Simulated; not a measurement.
Fe₃Pt (Cu3Au type)

```xyz
4
Lattice="3.6708 0.0000 0.0000 0.0000 3.6708 0.0000 0.0000 0.0000 3.6708" Properties=species:S:1:pos:R:3 pbc="T T T"
Pt     1.8354     1.8354     1.8354
Fe     0.0000     0.0000     1.8354
Fe     1.8354     0.0000     0.0000
Fe     0.0000     1.8354     0.0000
```

E(V) scan at fixed shape, V₀ the volume above. Symmetry pins the atoms to their sites.

The numbers are results of PBEsol (plane waves to 420 eV, PAW, scalar-relativistic), not measurements. k mesh 13×13×13 (Γ-centred), Fermi-Dirac smearing 0.05 eV. Compression counts positive. The magnetic moment jumps within the scan, so the points may not all belong to one state, and nothing is fitted. Fe3Pt was relaxed with its symmetry unable to fall. Relaxed Fe3Pt ends ferromagnetic. Spin-orbit coupling is left out, though Pt is heavy. The relaxation of Fe3Pt began in I4/mmm and ended in this group. Other magnetic orders were not checked, so this need not be the ground state.

At one point of the scan the stress tensor (GPa) is:

```
    6.7      0.0      0.0
    0.0      6.7      0.0
    0.0      0.0      6.7
```

Problem. Which point is it?
A. V/V₀ = 0.968
B. V/V₀ = 0.840
C. V/V₀ = 0.936
D. V/V₀ = 0.872

Solution. A, V/V₀ = 0.968

(A scan under strain: stresses follow from slopes of the energy per volume, elastic moduli from its curvatures.)
